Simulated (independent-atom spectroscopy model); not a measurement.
# Microprobe k-ratios of RbLaS₂

Material: RbLaS₂, density 3.922 g/cm³ (from a cell in the Crystallography Open Database). Simulated microprobe data: single-scattering Monte Carlo (8000 tracks, Dirac elastic cross sections, Joy-Luo stopping), k-ratios against notional pure-element standards, absorption on the way out, no fluorescence or Coster-Kronig feeding. H to Be give no line.

Beam 15 keV at normal incidence, take-off angle 52.5°.

| line | mass share (%) | k-ratio | k / mass fraction | escaping fraction | mean depth (nm) |
| --- | --- | --- | --- | --- | --- |
| Rb Lα | 29.6 | 0.232 | 0.78 | 0.65 | 450 |
| La Lα | 48.1 | 0.427 | 0.89 | 0.93 | 370 |
| S Kα | 22.2 | 0.202 | 0.91 | 0.71 | 430 |

Run: 0.53 s of CPU time on 1 thread of Intel(R) Xeon(R) Processor @ 2.60GHz (shared host), peak memory 0.87 GiB. The time includes the standards where they had not yet been cached.
